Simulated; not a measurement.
A generated cell, not matched to a known phase here, of AgMoS$_{2}$: R3m, hexagonal axes (No. 160), hR4; a = 3.1566 Å, b = 3.1566 Å, c = 23.0845 Å, α = 90.00°, β = 90.00°, γ = 120.00°; Mo 3a (0.000, 0.000, 0.999); Ag 3a (0.000, 0.000, 0.160); S 3a (0.000, 0.000, 0.737); S 3a (0.000, 0.000, 0.265). These are PBEsol (plane waves to 420 eV, PAW, scalar-relativistic) values and carry that method's errors. Element references, the lowest calculated here: S (Fddd), Mo (Im-3m), Ag (Fm-3m).

Total energies (eV/atom, σ → 0; comparable only within this code, potentials and settings):

```
phase         E (eV/atom)
------------  -----------
AgMoS2 (R3m)    -3547.789
S (Fddd)         -884.892
Mo (Im-3m)      -4897.468
Ag (Fm-3m)      -7522.250
```

### Question
What is the formation energy of this R3m form of AgMoS2 from the elements?

### Answer
E_f = -3547.789 − [1 × (-7522.250) + 1 × (-4897.468) + 2 × (-884.892)] / 4 = -0.41 eV/atom (-1.7 eV per formula unit).

A lower structure of this composition may exist.

Static energies, no anion corrections, no zero-point energy. Values are rounded to 0.01 eV/atom. Not shown to be the ambient phase of their composition (a lower form may be missing, and a cell relaxed within its start's symmetry can be a saddle point): AgMoS2 (R3m). The compounds carry no spin polarisation. The relaxed primitive cell holds an odd number of electrons. A magnetic state may lie lower.
